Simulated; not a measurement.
A run. Input:

Input:
```yaml
crystal:
  lattice:
    - [6.2276917481, 1.5416419498, 0.0]
    - [-6.2276917481, 1.5416419498, 0.0]
    - [-1.3916876455, 0.0, 5.7101310038]
  atoms:
    - { symbol: Ga, position: [0.3415023585, 0.6584976415, 0.6858096067] }
    - { symbol: Ga, position: [0.6584976415, 0.3415023585, 0.3141903933] }
    - { symbol: Ga, position: [0.9101002249, 0.0898997751, 0.2052583874] }
    - { symbol: Ga, position: [0.0898997751, 0.9101002249, 0.7947416126] }
    - { symbol: O, position: [0.5039947476, 0.4960052524, 0.7433134593] }
    - { symbol: O, position: [0.4960052524, 0.5039947476, 0.2566865407] }
    - { symbol: O, position: [0.8263034353, 0.1736965647, 0.4356549302] }
    - { symbol: O, position: [0.1736965647, 0.8263034353, 0.5643450698] }
    - { symbol: O, position: [0.163500838, 0.836499162, 0.1091648817] }
    - { symbol: O, position: [0.836499162, 0.163500838, 0.8908351183] }
kpoints:
  mp_grid: { grid: [9, 9, 5] }
  band_path:
    path:
      - [[0.0, 0.0, 0.0], [0.2662297966, 0.2662297966, 0.0]]  # Γ-C
      - [[-0.2662297966, 0.7337702034, 0.0], [-0.5, 0.5, 0.0], [0.0, 0.0, 0.0], [-0.5, 0.5, 0.5], [-0.2580853879, 0.7419146121, 0.5]]  # C_2-Y_2-Γ-M_2-D
      - [[0.2580853879, 0.2580853879, 0.5], [0.0, 0.0, 0.5], [0.0, 0.0, 0.0]]  # D_2-A-Γ
      - [[0.0, 0.5, 0.5], [0.0, 0.0, 0.0], [0.0, 0.5, 0.0]]  # L_2-Γ-V_2
      - [VBM, CBM]
    npoints: 12
basis: { xc_grid: 2 }
hamiltonian:
  xc: pbe
  pseudopotentials: { paw: { folder: ./paw }, kind: paw }
scf:
  n_extra_bands: 20
  convergence: { dr2_threshold: 0.0000000001 }
  occupations: { method: fixed }
checkpoint: { write: static.run }
output:
  forces: true
  stress: true
  eigenvalues: true
  cutoff_correction: 700 eV
  dos:
    e_range: [-15.0, 12.0]
    de: 0.05
    nscf_kmesh: { grid: [14, 14, 8] }
    projected: { site_lists: { cell: [Ga, O] } }
```

Output (shortened):

```
basis.fft_grid_basis auto: the FFT boxes are laid along the combinations [[1, 1, 0], [0, 1, 0], [0, 0, 1]] of the cell's own vectors, 3.083, 6.416 and 5.877 Å …
Pseudopotential: Ga, paw, valence charge 13
Pseudopotential: O, paw, valence charge 6
Functional definition: PBE
Crystal: 10 atoms, lattice volume = 109.644 Å³
Basis set: ecut = 420 eV, 2141 PW (Γ), FFT grids on a1+a2, a2, a3, exchange–correlation on 48×90×80 points (8 copies of the dense FFT grid, shifted against one another)
Bands: 64, of which v1, the nominal top of the filled ones, is band 44 counted from 1 (43 counted from 0)
Symmetry: 4 space group operations
Space group: C2/m (ITA 12), of the structure as read, at distance tolerance 4.8e-5 Å
k-points: 115 of 405
SCF iter   1: F=—  HF=-18542.585526 eV  |F-HF|=—  |Δ(HF+E_count)|=         —  Δρ=1.18e-1  dr2=7.30e0  ethr=3.10e-3  ⟨swp⟩=4.0  Hψ=21766  notcnv=0  defer=1649
preconditioner: auto → Resta (q_TF=auto, 2.630 Å⁻¹)
SCF iter   2: F=—  HF=-18540.688241 eV  |F-HF|=—  |Δ(HF+E_count)|=    1.90e0  Δρ=5.20e-2  dr2=1.35e0  ethr=3.10e-3  ⟨swp⟩=2.0  Hψ=13345  notcnv=0  defer=1837
SCF iter   3: F=—  HF=-18540.204050 eV  |F-HF|=—  |Δ(HF+E_count)|=   4.84e-1  Δρ=1.57e-2  dr2=2.01e-1  ethr=1.53e-3  ⟨swp⟩=3.0  Hψ=9043  notcnv=0  defer=2005
SCF iter   4: F=—  HF=-18540.153412 eV  |F-HF|=—  |Δ(HF+E_count)|=   5.06e-2  Δρ=4.39e-3  dr2=1.61e-2  ethr=2.28e-4  ⟨swp⟩=2.0  Hψ=10338  notcnv=0  defer=2068
SCF iter   5: F=—  HF=-18540.166406 eV  |F-HF|=—  |Δ(HF+E_count)|=   1.30e-2  Δρ=2.61e-3  dr2=5.09e-3  ethr=1.84e-5  ⟨swp⟩=2.0  Hψ=10871  notcnv=0  defer=2070
SCF iter   6: F=—  HF=-18540.168427 eV  |F-HF|=—  |Δ(HF+E_count)|=   2.02e-3  Δρ=3.93e-4  dr2=1.22e-4  ethr=5.79e-6  ⟨swp⟩=2.1  Hψ=10736  notcnv=0  defer=2066
SCF iter   7: F=—  HF=-18540.168621 eV  |F-HF|=—  |Δ(HF+E_count)|=   1.94e-4  Δρ=2.44e-4  dr2=5.02e-5  ethr=1.39e-7  ⟨swp⟩=2.0  Hψ=11292  notcnv=0  defer=1985
SCF iter   8: F=—  HF=-18540.168736 eV  |F-HF|=—  |Δ(HF+E_count)|=   1.15e-4  Δρ=6.62e-5  dr2=4.02e-6  ethr=5.71e-8  ⟨swp⟩=2.0  Hψ=10635  notcnv=0  defer=1625
SCF iter  13: F=-18540.168739 eV  HF=-18540.168739 eV  |F-HF|=1.46e-11  |Δ(HF+E_count)|=  3.64e-11  Δρ=1.37e-7  dr2=1.42e-11  ethr=1.00e-12  ⟨swp⟩=9.6  Hψ=39273  notcnv=0
SCF 1 converged in 13 iterations: F = -18540.168739 eV  dr2 = 1.42e-11
NSCF: frozen V_eff on 68 k-points
NSCF: frozen V_eff on 68 k-points
NSCF: frozen V_eff on 68 k-points
NSCF: frozen V_eff on 68 k-points
NSCF: frozen V_eff on 68 k-points
NSCF: frozen V_eff on 53 k-points
NSCF: frozen V_eff on 5 k-points
NSCF: frozen V_eff on 27 k-points
NSCF: frozen V_eff on 19 k-points
NSCF: frozen V_eff on 14 k-points
NSCF: frozen V_eff on 17 k-points
NSCF: frozen V_eff on 16 k-points
NSCF: frozen V_eff on 10 k-points
NSCF: frozen V_eff on 2 k-points
NSCF: frozen V_eff on 125 k-points
NSCF: frozen V_eff on 429 k-points
SCF converged after 13 iterations
Free energy (F): -18540.168739 eV
Harris-Foulkes:  -18540.168739 eV  (|F-HF|=1.46e-11)
Internal energy: -18540.168739 eV  (E = F + TS)
E sigma→0 (E₀):  -18540.168739 eV
Estimated correction to a cutoff of 700 eV: -0.032248 eV
Fermi energy:    7.518414 eV
--- Per-component energies (eV) ---
  E_band       = -149.083468
  E_kinetic    = 1457.916239
  E_local      = -7159.304713  (includes V_loc(G=0)·N_el)
  E_nonlocal   = -33.006097
  E_hartree    = 4152.151635
  E_xc         = -675.416022
  E_vxc        = -763.882739  (∫ρ·V_xc dr)
  E_paw        = -8981.255527  (= ΣΔE_a)
  E_vpaw       = -1955.113224  (= ΣTr[D̂ρ^β])
  E_aug_tail   = 0.003832  (compensation charges beyond the density's cutoff)
  E_ewald      = -7301.258086
  E_smearing   =  0.000000  (= −TS)
  E_closure    = 0.000000  (closes the sum)
  Σ components = -18540.168739   (vs F -18540.168739, Δ=0.00e0)
  [band-id]    e_kinetic+e_local+e_nonlocal+2·e_hartree+e_vxc+e_vpaw+e_augmentation_tail = -149.083433   (vs E_band -149.083468, Δ=3.48e-5)
--- Forces (eV/Å), atoms counted from 1 ---
  atom   1  Ga     0.00013085     0.00000000     0.00045532
  atom   2  Ga    -0.00013085     0.00000000    -0.00045532
  atom   3  Ga    -0.00131483     0.00000000    -0.00023935
  atom   4  Ga     0.00131483     0.00000000     0.00023935
  atom   5  O      0.00011757     0.00000000     0.00002518
  atom   6  O     -0.00011757     0.00000000    -0.00002518
  atom   7  O      0.00136180     0.00000000    -0.00001090
  atom   8  O     -0.00136180     0.00000000     0.00001090
  atom   9  O     -0.00095407     0.00000000    -0.00114539
  atom  10  O      0.00095407     0.00000000     0.00114539
  max |Σ_I F_I| component: 1.08e-19 eV/Å
--- Stress (GPa, compression-positive) ---
        0.016961       0.000000       0.004815
        0.000000       0.011374       0.000000
        0.004815       0.000000       0.001816
  P = ⅓ Tr σ = 0.0101 GPa (0.101 kbar)
--- Band table (eV; the first three rows and the last of 115) ---
  k-point 0: bands = ["-11.0827", "-10.0349", "-10.0038", "-9.9021", "-9.4546", "-9.4528", "-5.4524", "-5.4236", "-5.4189", "-5.3619", "-5.2716", "-5.2712", "-5.2561", "-5.2551", "-5.1964", "-5.0902", "-5.0782", "-5.0748", "-5.0571", "-5.0423", "-5.0359", …
  k-point 1: bands = ["-11.0162", "-10.1543", "-10.0172", "-9.8410", "-9.5054", "-9.4193", "-5.4426", "-5.4249", "-5.4199", "-5.3607", "-5.3226", "-5.2711", "-5.2621", "-5.2430", "-5.1941", "-5.0926", "-5.0900", "-5.0858", "-5.0749", "-5.0472", "-5.0346", …
  k-point 2: bands = ["-10.8611", "-10.3700", "-10.0285", "-9.7673", "-9.5382", "-9.4242", "-5.4263", "-5.4220", "-5.4205", "-5.3830", "-5.3515", "-5.3188", "-5.2453", "-5.2188", "-5.1963", "-5.1108", "-5.1081", "-5.0995", "-5.0788", "-5.0571", "-5.0330", …
  k-point 114: bands = ["-10.7993", "-10.4626", "-10.0656", "-9.7089", "-9.5622", "-9.3917", "-5.4510", "-5.4306", "-5.4227", "-5.3772", "-5.3238", "-5.2956", "-5.2643", "-5.2393", "-5.2385", "-5.1849", "-5.1002", "-5.0897", "-5.0873", "-5.0851", "-5.0302", …
```

Cost: very roughly 2.8 core-minutes on shared cores.

The PBE relaxation kept the symmetry of its start. Scalar-relativistic: spin–orbit coupling is off unless named, which matters more the heavier the elements.

Potentials: the earlier of the program's two PAW sets.

The program is a plane-wave DFT code.
